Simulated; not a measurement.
Calculated with an electronic-structure code: LuSi2Os2, vacancy hop by nudged elastic band

input.yaml:

```yaml
crystal:
  lattice:
    - [0.0, 8.199616, 0.0]
    - [8.199616, 0.0, 0.0]
    - [2.049904, 2.049904, -4.763587]
  atoms:
    - { symbol: Os, position: [0.37340954, 0.12463511, 0.49979908] }
    - { symbol: Os, position: [0.11762855, 0.37652478, 0.49892875] }
    - { symbol: Lu, position: [0.00354939, -0.00583692, 0.00573946] }
    - { symbol: Si, position: [0.18715269, 0.18723943, 0.25721648] }
    - { symbol: Si, position: [0.3140093, 0.30645077, 0.75229064] }
    - { symbol: Os, position: [0.37706335, 0.62444568, 0.49966383] }
    - { symbol: Os, position: [0.12542561, 0.87369247, 0.50145419] }
    - { symbol: Lu, position: [-0.00302636, 0.50043928, 0.00396215] }
    - { symbol: Si, position: [0.18810887, 0.68808735, 0.25007052] }
    - { symbol: Si, position: [0.31559561, 0.81487364, 0.75248566] }
    - { symbol: Os, position: [0.87589094, 0.12339515, 0.4987754] }
    - { symbol: Os, position: [0.62445707, 0.37223208, 0.50420393] }
    - { symbol: Si, position: [0.68688458, 0.18669445, 0.23984916] }
    - { symbol: Si, position: [0.81403025, 0.30900991, 0.74579873] }
    - { symbol: Os, position: [0.87089602, 0.62285136, 0.50201123] }
    - { symbol: Os, position: [0.62225091, 0.87030739, 0.50644956] }
    - { symbol: Lu, position: [0.50424391, 0.49758879, -0.00085656] }
    - { symbol: Si, position: [0.68530087, 0.68698861, 0.24542236] }
    - { symbol: Si, position: [0.8142229, 0.81161181, 0.75248747] }
kpoints:
  mp_grid: { grid: [2, 2, 3] }
magnetization:
  spin_polarized: false
scf:
  occupations: { method: gaussian, width: 0.1 }
hamiltonian:
  pseudopotentials: { kind: paw }
  xc: pbe
basis:
  ecutwfc: 420
neb:
  images: 3
  relax_end_points: true
  climbing: true
  f_tol: 0.1
  max_iterations: 40
  order_check: false
  final_atoms:
    - { symbol: Os, position: [0.37340954, 0.12463511, 0.49979908] }
    - { symbol: Os, position: [0.11762855, 0.37652478, 0.49892875] }
    - { symbol: Lu, position: [0.5038811, -0.00160827, -0.00066176] }
    - { symbol: Si, position: [0.18715269, 0.18723943, 0.25721648] }
    - { symbol: Si, position: [0.3140093, 0.30645077, 0.75229064] }
    - { symbol: Os, position: [0.37706335, 0.62444568, 0.49966383] }
    - { symbol: Os, position: [0.12542561, 0.87369247, 0.50145419] }
    - { symbol: Lu, position: [-0.00302636, 0.50043928, 0.00396215] }
    - { symbol: Si, position: [0.18810887, 0.68808735, 0.25007052] }
    - { symbol: Si, position: [0.31559561, 0.81487364, 0.75248566] }
    - { symbol: Os, position: [0.87589094, 0.12339515, 0.4987754] }
    - { symbol: Os, position: [0.62445707, 0.37223208, 0.50420393] }
    - { symbol: Si, position: [0.68688458, 0.18669445, 0.23984916] }
    - { symbol: Si, position: [0.81403025, 0.30900991, 0.74579873] }
    - { symbol: Os, position: [0.87089602, 0.62285136, 0.50201123] }
    - { symbol: Os, position: [0.62225091, 0.87030739, 0.50644956] }
    - { symbol: Lu, position: [0.50424391, 0.49758879, -0.00085656] }
    - { symbol: Si, position: [0.68530087, 0.68698861, 0.24542236] }
    - { symbol: Si, position: [0.8142229, 0.81161181, 0.75248747] }
```

The command:

```bash
dft run input.yaml --threads 4 --pin off --max-ram 8192MiB --backend cpu --events-out ev --progress --plain --runs-dir out
```

Origin of the cell: a database entry, scaled a little.

The cell is 2×2×1 cells of LuSi2Os2 with one Lu taken out; atom 3 (Lu) hops into the empty site, 4.09 Å away before the end points are relaxed. All atoms were shaken by about 0.02 Å first.

Output (shortened):

```
SCF iter   1: F=—  HF=-140368.757377 eV  Δρ=5.50e-3  dr2=1.52e-1  defer=16
SCF iter   2: F=—  HF=-140368.748515 eV  Δρ=3.41e-3  dr2=7.60e-2  defer=28
SCF iter   3: F=—  HF=-140368.736746 eV  Δρ=7.52e-4  dr2=4.61e-3  defer=28
[… 3 lines left out …]
SCF iter   7: F=—  HF=-140368.736744 eV  Δρ=1.83e-5  dr2=1.21e-6  defer=28
SCF iter   8: F=—  HF=-140368.736744 eV  Δρ=7.80e-6  dr2=2.04e-7  defer=28
SCF iter   9: F=-140368.736744 eV  HF=-140368.736744 eV  Δρ=2.49e-6  dr2=2.23e-8
NEB iter   1: max|band force component| = 4.270e0 eV/Å  barrier→ = 6.9750 eV  barrier← = 6.9750 eV  Δτ_max = 0.1588 Å  (50 SCF iters)
NEB iter   2: max|band force component| = 5.747e-1 eV/Å  barrier→ = 4.9749 eV  barrier← = 4.9749 eV  Δτ_max = 0.0449 Å  (30 SCF iters)
NEB iter   3: max|band force component| = 1.811e-1 eV/Å  barrier→ = 4.8795 eV  barrier← = 4.8794 eV  CI = image 2  Δτ_max = 0.0321 Å  (27 SCF iters)
NEB iter   4: max|band force component| = 5.706e-2 eV/Å  barrier→ = 4.8695 eV  barrier← = 4.8695 eV  CI = image 2  Δτ_max = 0.0000 Å  (24 SCF iters)
--- NEB band (5 images, 4 band iterations, 131 SCF iterations, 63 more in tests of the images' electronic states and relaxations of end points) ---
  forward barrier  = 4.869530 eV
  backward barrier = 4.869513 eV
  lagrangian_above_aufbau_ev (what the smearing adds, to first order; not taken off the barriers): saddle image -0.019989 eV, end points -0.017757 and -0.017862 eV
  climbing image's point = of an order that was not read
  energies are F+E_penalty+E_count in eV, relative to image 0
  image     s (Å)  Δ vs image 0  max|band force component| (eV/Å)
      0    0.0000      0.000000                                 —
      1    1.0390      2.172593                          3.742e-2
  *   2    2.0780      4.869530                          5.706e-2
      3    3.1177      2.169157                          3.825e-2
      4    4.1573      0.000017                                 —
```

The converged band:

```csv
image,path over all atoms (Å),ΔF (eV),Lu x,y,z (Å)
0,0.00,0.000,-0.01,0.00,0.00
1,1.04,2.173,0.01,1.02,-0.01
2,2.08,4.870,-0.01,2.05,0.00
3,3.12,2.169,-0.03,3.09,0.00
4,4.16,0.000,-0.01,4.10,0.00
```

Highest image (2), forces in eV/Å:

```xyz
19
Lattice="0.000 8.200 0.000 8.200 0.000 0.000 2.050 2.050 -4.764" Properties=species:S:1:pos:R:3:forces:R:3 pbc="T T T" image=2
Os    2.024    4.118   -2.217   -0.007    0.008   -0.038
Os    4.076    2.039   -2.504    0.015    0.033    0.013
Lu   -0.010    2.050   -0.003    0.000    0.001    0.001
Si    2.192    1.999   -1.270   -0.002    0.004   -0.010
Si    4.245    4.142   -3.486    0.032   -0.006   -0.001
Os    6.153    4.111   -2.266   -0.013   -0.034   -0.013
Os    8.206    2.032   -2.553    0.008   -0.009    0.038
Lu    4.093   -0.046   -0.019   -0.016   -0.011    0.007
Si    5.984    2.008   -1.284   -0.032    0.006    0.001
Si    8.037    4.151   -3.500    0.002   -0.005    0.009
Os    2.052    8.183   -2.410   -0.029    0.021    0.015
Os    4.066    6.167   -2.352   -0.020   -0.055   -0.004
Si    1.999    6.214   -1.157    0.018   -0.003   -0.014
Si    4.083    8.164   -3.605    0.008   -0.002    0.005
Os    6.163    8.183   -2.418    0.020    0.057    0.004
Os    8.177    6.167   -2.360    0.029   -0.021   -0.015
Lu    4.086    4.146    0.013    0.016    0.011   -0.008
Si    6.146    6.185   -1.165   -0.008    0.001   -0.005
Si    8.230    8.136   -3.613   -0.018    0.003    0.014
```

Barrier of this path: 4.87 eV forwards, 4.87 eV backwards, after 4 band iterations.

Caveats: no moments, though an odd count or open d shells may carry them; no spin-orbit coupling, though heavy elements are present; the k mesh is coarse if the cell is a metal; a small cell with a neutral vacancy and no spin, whose shape can make like sites unlike; the cell is held at a rescaled volume, and strain moves barriers; the hop was drawn among near neighbours and need not be the easiest path; few images and a loose tolerance, and neither the top nor the ends were tested for their order.

It ran for 6.2 min on 4 threads of Arm Neoverse V1 (shared host), peak memory 2.2 GiB, from the program's own first density.
